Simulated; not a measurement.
# Sn2O3 and its competing phases

All numbers below come from an electronic-structure code, DFT PBE, scalar-relativistic, plane waves, PAW. Settings: cutoff 420 eV, Γ-centred meshes spaced at most about 0.3 Å⁻¹ (2π included), Gaussian smearing. No spin polarisation.

Energies over the elements count from the elements' standard structures at the same level (O₂ as a molecule), with no fitted energy shifts. The references include grey tin.

These are static total energies at zero pressure. Weakly bound directions are ill-defined at this level, which has no dispersion term (SnO P4/nmm).

The competitors are the elements and 5 reference phases of this chemical system (from databases or known types: Sn2O, Sn3O, Sn3O4, SnO, SnO2), relaxed at the same level; other known phases may be missing.

The candidate was reached from: a relaxed cell, shaken at random and relaxed again.

```cif
data_structure
_symmetry_space_group_name_H-M 'Pc'
_symmetry_Int_Tables_number 7
_cell_length_a 4.1690
_cell_length_b 4.1303
_cell_length_c 8.4057
_cell_angle_alpha 90.000
_cell_angle_beta 90.399
_cell_angle_gamma 90.000
_cell_volume 144.74
loop_
_atom_site_label
_atom_site_type_symbol
_atom_site_symmetry_multiplicity
_atom_site_Wyckoff_symbol
_atom_site_fract_x
_atom_site_fract_y
_atom_site_fract_z
_atom_site_occupancy
Sn1 Sn 2 a 0.57854 0.93014 0.70795 1
Sn2 Sn 2 a 0.01421 0.49544 0.49158 1
O1 O 2 a 0.49855 0.46713 0.02634 1
O2 O 2 a 0.95459 0.54215 0.75086 1
O3 O 2 a 0.95415 0.99865 0.02329 1
```

Q: Is it stable, and against what?

A: Not stable. Its formation energy is -1.315 eV/atom. The lowest competing mixture at this composition is this:

```json
{"phase": "SnO2", "space group": "P4_2/mnm (No. 136)", "source": "Materials Project", "share of atoms": "0.6000", "ΔE_f (eV/atom)": "-1.612"}
{"phase": "SnO", "space group": "P4/nmm (No. 129)", "source": "COD", "share of atoms": "0.4000", "ΔE_f (eV/atom)": "-1.261"}
```

The mixture lies at -1.472 eV/atom, and the candidate lies 157 meV/atom above it. The candidate matches no cell in the subsets of the Crystallography Open Database and the Materials Project at hand. It is metastable at best. Whether it is a true minimum wasn't tested by phonons.
